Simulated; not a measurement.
## Kick test of a cell of Na3TaO4

The structure comes from a proposed guess, relaxed at this level; another structure or a mixture of phases may lie lower.

Theory: DFT PBE, scalar-relativistic, plane waves, PAW. Cutoff 420 eV; k points 6×6×8 on the computed 8-atom cell (Γ-centred); Gaussian smearing, width 0.02 eV; no spin polarisation.

The cell below (8 atoms, space group Cmmm (No. 65)) is relaxed within its symmetry.

```cif
data_structure
_symmetry_space_group_name_H-M 'P 1'
_symmetry_Int_Tables_number 1
_cell_length_a 5.7430
_cell_length_b 5.7430
_cell_length_c 3.1672
_cell_angle_alpha 90.000
_cell_angle_beta 90.000
_cell_angle_gamma 108.577
_cell_volume 99.02
loop_
_atom_site_label
_atom_site_type_symbol
_atom_site_fract_x
_atom_site_fract_y
_atom_site_fract_z
_atom_site_occupancy
Na1 Na 0.50000 0.00000 0.50000 1
Na2 Na 0.00000 0.50000 0.50000 1
Na3 Na 0.50000 0.50000 0.00000 1
Ta1 Ta 0.00000 0.00000 0.00000 1
O1 O 0.79174 0.20826 0.00000 1
O2 O 0.20826 0.79174 0.00000 1
O3 O 0.79656 0.79656 0.50000 1
O4 O 0.20344 0.20344 0.50000 1
```

For the test it was strained at random (σ = 1.5 % a component), the atoms were moved at random (σ = 0.05 Å), and all was relaxed again on a coarse 4×4×4 mesh (in the run’s order of axes) with 0.10 eV smearing, with no symmetry imposed.

These runs have no spin–orbit coupling, which can matter for Ta.

Q: What happens?

A: It doesn't return. The energy falls by 7 meV/atom on that mesh, the volume changes by 3.2 %, and the end has space group Cm (No. 8) at a loose tolerance. Relaxed again on a 4×4×8 mesh with 0.02 eV smearing, the new structure lies 5 meV/atom below the first (mesh in the axes of the run's cell; the cell below is made exact in the group named). Space group Cm (No. 8), monoclinic, a = 9.486 Å, b = 6.628 Å, c = 3.246 Å, β = 90.3°. Na on a site of symmetry 1 has 6 O at 2.32–2.43 Å, 8 Na at 3.16–3.50 Å, 2 Ta at 3.19–3.20 Å and 2 Ta at 3.44–3.48 Å; around Na on a site of symmetry m lie 5 O at 2.48–2.55 Å, 1 O at 3.12 Å, 8 Na at 3.16–3.41 Å and 2 Ta at 3.34 Å; Ta has 4 O at 1.92–1.94 Å, 2 O at 2.41 Å, 10 Na at 3.19–3.48 Å, 2 Ta at 3.25 Å and 2 O at 3.48–3.50 Å; around O on a site of symmetry m lie 1 Ta at 1.92 Å and 4 Na at 2.32–2.37 Å; 2 more sites not described.

```cif
data_structure
_symmetry_space_group_name_H-M 'Cm'
_symmetry_Int_Tables_number 8
_cell_length_a 9.4864
_cell_length_b 6.6283
_cell_length_c 3.2458
_cell_angle_alpha 90.000
_cell_angle_beta 90.276
_cell_angle_gamma 90.000
_cell_volume 204.09
loop_
_atom_site_label
_atom_site_type_symbol
_atom_site_symmetry_multiplicity
_atom_site_Wyckoff_symbol
_atom_site_fract_x
_atom_site_fract_y
_atom_site_fract_z
_atom_site_occupancy
Na1 Na 4 b 0.25060 0.75808 0.50035 1
Na2 Na 2 a 0.52361 0.00000 0.97421 1
Ta1 Ta 2 a 0.99481 0.00000 0.08404 1
O1 O 2 a 0.19442 0.00000 0.98726 1
O2 O 2 a 0.79261 0.00000 0.98453 1
O3 O 4 b 0.49661 0.28513 0.48449 1
```

Wall time of the runs with 8 atoms in the input, where recorded: PBE single point, 2.3 s; PBE cell relaxation (3 runs), 55 to 92 s each. They ran on one thread of Intel Xeon 6975P-C (Granite Rapids). Launch command: `dft run input.yaml --threads 1 --pin off --max-ram 2560MiB --backend cpu --events-out ev --progress --plain --runs-dir out`. The times give a sense of scale, and aren't a controlled comparison. The hosts were shared, and the program was a development build.
